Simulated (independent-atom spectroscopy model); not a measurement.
## YbWClO₄: electron backscattering and penetration

Material: YbWClO₄, density 5.376 g/cm³ (from a DFT-relaxed cell). Monte Carlo simulation with 6000 electron tracks, free-atom Dirac elastic cross sections and the Joy-Luo stopping power; no straggling, secondaries or channelling.

Beam tilt 30° from the normal.

```csv
beam (keV),backscatter coefficient,mean exit energy / beam energy,depth holding 99 % of tracks (nm),median deposition depth (nm),radius holding 90 % of exits (nm)
3,0.38,0.71,100,28,51
20,0.44,0.75,1700,490,950
25,0.45,0.76,2500,710,1300
```

Run: 1.2 s of CPU time on 1 thread of Intel(R) Xeon(R) Processor @ 2.60GHz (shared host), peak memory 0.87 GiB.
